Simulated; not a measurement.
## Calculated with an electronic-structure code: EuHg$_{2}$, relaxation

Launch command:

```bash
dft run input.yaml --threads 2 --pin off --max-ram 4096MiB --backend cpu --events-out ev --progress --plain --runs-dir out
```

Input:

```yaml
crystal:
  lattice:
    - [5.022727, 0.032517, -0.045299]
    - [-2.516972, 4.400708, 3.77976]
    - [2.449433, -4.392476, 3.724897]
  atoms:
    - { symbol: Eu, position: [0.925094, 0.953572, 0.092202], spin: 7.0 }
    - { symbol: Eu, position: [0.953763, 0.488898, 0.426022], spin: 7.0 }
    - { symbol: Hg, position: [0.359944, 0.110577, 0.395632], spin: 0.0 }
    - { symbol: Hg, position: [0.328853, 0.586753, 0.968307], spin: 0.0 }
    - { symbol: Hg, position: [0.641089, 0.445671, 0.08854], spin: 0.0 }
    - { symbol: Hg, position: [0.628537, 0.84947, 0.566005], spin: 0.0 }
kpoints:
  mp_grid: { grid: [4, 3, 3], shift: [0.5, 0.0, 0.0] }
magnetization:
  spin_polarized: true
scf:
  occupations: { method: fermi_dirac, width: 0.1254 }
  lower_state_search: "off"
hamiltonian:
  pseudopotentials: { kind: paw }
  xc: pbe
basis:
  ecutwfc: 420
  fft_grid_basis: typed
relax:
  max_steps: 60
  cell: { p_target: 5.0 }
  f_tol: 0.03
output:
  forces: true
  stress: true
  eigenvalues: true
  populations: true
  elf: true
  write_potential: true
  volumetric_format: npy
  dos:
    e_range: [-12, 8]
    de: 0.05
    projected: { site_lists: { Eu: [Eu], Hg: [Hg] } }
  write_density: true
  bader: false
checkpoint:
  read: saved_state
```

Origin of the cell: a strained cell with displaced atoms, so it need not be a known compound.

The saved state is a converged single point of the same cell, with its larger moments on Eu1 up, Eu2 up.

Steps («new basis» is an SCF on plane waves selected anew at the same cell):

| step | ΔH (meV/atom) | max force component (eV/Å) | P (GPa) | volume (Å³) | SCF iterations | step was |
| --- | --- | --- | --- | --- | --- | --- |
| 1 | 0.0 | 2.743 | 7.74 | 166.32 | 19 | accepted |
| 2 | -229.6 | 1.118 | 2.89 | 166.01 | 29 | accepted |
| 3 | -359.5 | 0.752 | 4.16 | 153.04 | 16 | accepted |
| 4 | -401.6 | 0.103 | 4.77 | 146.60 | 14 | accepted |
| 5 | -395.8 | 0.261 | 5.77 | 146.01 | 12 | rejected |
| 6 | -403.5 | 0.006 | 5.01 | 146.73 | 18 | accepted |
| 7 | -403.5 | 0.001 | 5.00 | 146.73 | 12 | accepted |
| 8 | -402.2 | 0.001 | 4.99 | 146.73 | 10 | new basis |

The starting structure.

Space group P1 (No. 1); the run's cell has a = 5.023 Å, b = 6.324 Å, c = 6.258 Å, α = 106.77°, β = 67.58°, γ = 113.51°. Shortest distances: Hg–Hg 2.50 Å, Eu–Hg 2.85 Å, Eu–Eu 3.41 Å.

After:

Space group P2/m (No. 10); the run's cell has a = 4.977 Å, b = 6.028 Å, c = 6.027 Å, α = 110.97°, β = 65.98°, γ = 114.06°. Shortest distances: Hg–Hg 2.87 Å, Eu–Hg 3.33 Å, Eu–Eu 3.42 Å.

```yaml
crystal:
  lattice:
    - [4.97659, 0.01889, 0.00044]
    - [-2.47406, 4.30742, 3.41443]
    - [2.46943, -4.30766, 3.41565]
  atoms:
    - { symbol: Eu, position: [0.97262, 0.98898, 0.00629] }
    - { symbol: Eu, position: [0.97313, 0.48934, 0.50594] }
    - { symbol: Hg, position: [0.30540, 0.07271, 0.42304] }
    - { symbol: Hg, position: [0.30539, 0.57233, 0.92269] }
    - { symbol: Hg, position: [0.64038, 0.40561, 0.08918] }
    - { symbol: Hg, position: [0.64036, 0.90598, 0.58956] }
```

| Item | Value |
| --- | --- |
| Enthalpy lowered by | 402.2 meV/atom |
| Volume change | -11.77 % |
| Final pressure | 4.99 GPa |
| Relaxation steps listed | 8 |
| Site moments at the end (small spheres, which read low) | Eu1 +6.8, Eu2 +6.8 μB |
| Total moment | 13.90 μB |

Caveats: f shells without a U or exact exchange are poorly placed; no spin-orbit coupling, though heavy elements are present; the k mesh is coarse if the cell is a metal; the magnetic state was chosen at the start cell and may not be the lowest after relaxing.

The run took 7 min on 2 threads of Arm Neoverse V1 (shared host), peak memory 0.69 GiB, from a saved density.
